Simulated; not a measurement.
A run. Input:

Input:
```yaml
crystal:
  lattice:
    - [2.955004, 0.0, 0.0]
    - [0.0, 2.955004, 0.0]
    - [0.0, 0.0, 2.955004]
  atoms:
    - { symbol: Al, position: [0.0, 0.0, 0.0], spin: 0.0 }
    - { symbol: Ni, position: [0.5, 0.5, 0.5], spin: 2.0 }
kpoints:
  mp_grid: { grid: [11, 11, 11] }
hamiltonian:
  xc: r2scan
  pseudopotentials: { kind: paw }
magnetization: { spin_polarized: true }
scf:
  occupations: { method: gaussian, width: 0.1 }
relax:
  f_tol: 0.02
  max_steps: 150
  cell: {}
output: { eigenvalues: true, populations: true }
```

Output (shortened):

```
Pseudopotential: Al, paw, valence charge 3
Pseudopotential: Ni, paw, valence charge 18
Functional definition: r2SCAN
Crystal: 2 atoms, lattice volume = 25.803 Å³
Basis set: ecut = 500 eV, 691 PW (Γ), exchange–correlation on 96×96×96 points (64 copies of the dense FFT grid, shifted against one another)
Bands: 16, of which v1, the nominal top of the filled ones, is band 11 counted from 1 (10 counted from 0)
Symmetry: 48 space group operations
Space group: Pm-3m (ITA 221), of the structure as read, at distance tolerance 3.0e-5 Å
k-points: 56 of 1331
Starting moments: Σ|m| = 2 μB on 1 of 2 sites
Mixer restart at iter 1: flushing history
Mixer restart at iter 2: flushing history
WARN: the starting moments were not kept: the SCF closed with an absolute magnetisation of 8.5e-6 μB, where they sum to 2 μB in size (1 site) …
SCF 1 converged in 21 iterations: F = -6386.944748 eV  dr2 = 1.18e-11
relax step   1: F+E_penalty+E_count = -6386.94474779 eV  Δ(F+E_penalty+E_count) = +0.000e0 eV  max|allowed force component| = 0.0 eV/Å  Δτ_max = 0.0000 Å  P = -13.438 GPa  Ω = 25.803 Å³  (21 SCF iters, dr2 threshold 1.00e-7 eV, accepted)
Crystal: 2 atoms, lattice volume = 24.092 Å³
Basis set: ecut = 500 eV, 619 PW (Γ), exchange–correlation on 96×96×96 points (64 copies of the dense FFT grid, shifted against one another)
Starting moments: Σ|m| = 2 μB on 1 of 2 sites; this step starts from the density that it was given
the starting moments were not kept: the SCF closed with an absolute magnetisation of 1.2e-5 μB, where they sum to 2 μB in size (1 site) …
SCF 2 converged in 16 iterations: F = -6387.042504 eV  dr2 = 1.11e-9
relax step   2: F+E_penalty+E_count = -6387.04250388 eV  Δ(F+E_penalty+E_count) = -9.776e-2 eV  max|allowed force component| = 0.0 eV/Å  Δτ_max = 0.0000 Å  P = -4.085 GPa  Ω = 24.092 Å³  energy of the carried Pulay correction = +9.727e-4 eV  (16 SCF iters, …
Crystal: 2 atoms, lattice volume = 23.414 Å³
the starting moments were not kept: the SCF closed with an absolute magnetisation of 2.1e-5 μB, where they sum to 2 μB in size (1 site) …
SCF 3 converged in 15 iterations: F = -6387.050266 eV  dr2 = 1.55e-8
relax step   3: F+E_penalty+E_count = -6387.05026558 eV  Δ(F+E_penalty+E_count) = -7.762e-3 eV  max|allowed force component| = 0.0 eV/Å  Δτ_max = 0.0000 Å  P = +0.729 GPa  Ω = 23.414 Å³  energy of the carried Pulay correction = +1.377e-3 eV  (15 SCF iters, …
Crystal: 2 atoms, lattice volume = 23.509 Å³
the starting moments were not kept: the SCF closed with an absolute magnetisation of 1.0e-5 μB, where they sum to 2 μB in size (1 site) …
SCF 4 converged in 10 iterations: F = -6387.050427 eV  dr2 = 7.48e-9
relax step   4: F+E_penalty+E_count = -6387.05042655 eV  Δ(F+E_penalty+E_count) = -1.610e-4 eV  max|allowed force component| = 0.0 eV/Å  Δτ_max = 0.0000 Å  P = +0.006 GPa  Ω = 23.509 Å³  energy of the carried Pulay correction = +1.319e-3 eV  (10 SCF iters, …
Crystal: 2 atoms, lattice volume = 23.509 Å³
the starting moments were not kept: the SCF closed with an absolute magnetisation of 1.7e-7 μB, where they sum to 2 μB in size (1 site) …
SCF 5 converged in 13 iterations: F = -6387.049471 eV  dr2 = 2.96e-14
relax step   5: F+E_penalty+E_count = -6387.04947110 eV  Δ(F+E_penalty+E_count) = +9.555e-4 eV  max|allowed force component| = 0.0 eV/Å  Δτ_max = 0.0000 Å  P = -0.046 GPa  Ω = 23.509 Å³  stress off target by 4.57e-2 GPa  SCF on the basis re-selected at this …
the relaxation's final electronic state is not compared with the one that a single-point calculation of its input finds at the relaxed geometry …
SCF converged after 13 iterations
Stability not checked (another_mixer)
Magnetization:  0.0000 μB (10.5000 up, 10.5000 down)
Absolute magnetization: 0.0000 μB (∫|ρ↑−ρ↓|, with the PAW one-centre terms)
Spin contamination: 0.0000 ħ² per cell (⟨S²⟩ above its minimum at these occupations)
Per-site moments (μB) at R_I (Å): [(-7.873708565269576e-9, 1.0233733197307335), (-1.5942491498175866e-7, 1.0233733197307335)]
Free energy (F): -6387.049471 eV
Harris-Foulkes:  -6387.049471 eV  (|F-HF|=0.00e0)
Internal energy: -6387.042931 eV  (E = F + TS)
E sigma→0 (E₀):  -6387.046201 eV
Entropy (-TS):   -0.006540 eV (-3.270 meV/atom)
Fermi energy:    14.129070 eV
--- Per-component energies (eV) ---
  E_band       = -356.056593
  E_kinetic    = 311.650211
  E_local      = -4431.774525  (includes V_loc(G=0)·N_el)
  E_nonlocal   = 652.291170
  E_hartree    = 1911.794552
  E_xc         = -117.334363
  E_vxc        = -151.312982  (∫ρ·V_xc dr)
  E_paw        = -2121.031298  (= ΣΔE_a)
  E_vpaw       = -570.934111  (= ΣTr[D̂ρ^β])
  E_aug_tail   = 0.000235  (compensation charges beyond the density's cutoff)
  E_vtau       = 10.434289  (kinetic-family band-sum trace: ∫τ·v_τ [+ j·A + Jᵃ·Aᵃ] dr)
  E_ewald      = -2592.278737
  E_core_change = -0.360177  (= ΣΔE_core)
  E_smearing   = -0.006540  (= −TS)
  E_closure    = 0.000000  (closes the sum)
  Σ components = -6387.049471   (vs F -6387.049471, Δ=0.00e0)
--- Forces (eV/Å), atoms counted from 1 ---
  atom   1  Al     0.00000000     0.00000000     0.00000000
  atom   2  Ni     0.00000000     0.00000000     0.00000000
  max |Σ_I F_I| component: 0.0 eV/Å
--- Stress (GPa, compression-positive) ---
       -0.045702       0.000000       0.000000
        0.000000      -0.045702       0.000000
        0.000000       0.000000      -0.045702
  P = ⅓ Tr σ = -0.0457 GPa (-0.457 kbar)
--- Band table (eV; the first three rows and the last of 112) ---
  k-point 0 ↑: bands = ["-92.8400", "-51.7639", "-51.7639", "-51.7639", "2.2624", "10.7070", "10.7070", "12.5198", "12.5198", "12.5198", "20.0757", "20.0757", "20.0757", "22.5853", "22.5853", "29.4451"]
  k-point 1 ↑: bands = ["-92.8399", "-51.7660", "-51.7637", "-51.7637", "2.4247", "10.6892", "10.7465", "12.4503", "12.4503", "12.5272", "18.5319", "20.2880", "20.2880", "22.5955", "23.9936", "29.9862"]
  k-point 2 ↑: bands = ["-92.8395", "-51.7716", "-51.7633", "-51.7633", "2.9074", "10.5645", "10.8545", "12.2740", "12.2740", "12.5470", "16.3894", "20.8940", "20.8940", "22.6251", "25.6896", "31.6901"]
  k-point 55 ↓: bands = ["-92.8352", "-51.7850", "-51.7850", "-51.7849", "9.6397", "9.8015", "9.8015", "13.0314", "13.0314", "15.1815", "16.1128", "16.1128", "18.4391", "19.1448", "19.1448", "20.0932"]
--- Relaxed structure (4 steps of the walk, 4 accepted, 1 SCFs on fresh bases) ---
  F+E_penalty+E_count = -6387.04947110 eV   max|allowed force component| = 0.0 eV/Å   (the final SCF, on the basis selected at the relaxed cell)
  cell:  # Å, volume = 23.5092 Å³
    - [2.864702359408581, 0.0, 0.0]
    - [0.0, 2.864702359408581, 0.0]
    - [0.0, 0.0, 2.864702359408581]
  atoms:
    - { symbol: Al, position: [0.0, -1.234927178049802e-48, -3.087317945124505e-49] }
    - { symbol: Ni, position: [0.5, 0.5, 0.5] }
--- Löwdin populations: 2 sites ---
  site symbol       q [e]    m [muB]
     0     Al      3.2920     0.0000
     1     Ni     17.5243     0.0000
  spilling = 0.008746 (of n_electrons = 21.000000)
```

Cost: about 42 core-seconds (a rough figure) on shared cores.

The r²SCAN relaxation kept the symmetry of its start. The workflow began spin-polarised and lost its moments.

Potentials: the later of the program's two PAW sets.

The program is a plane-wave DFT code.
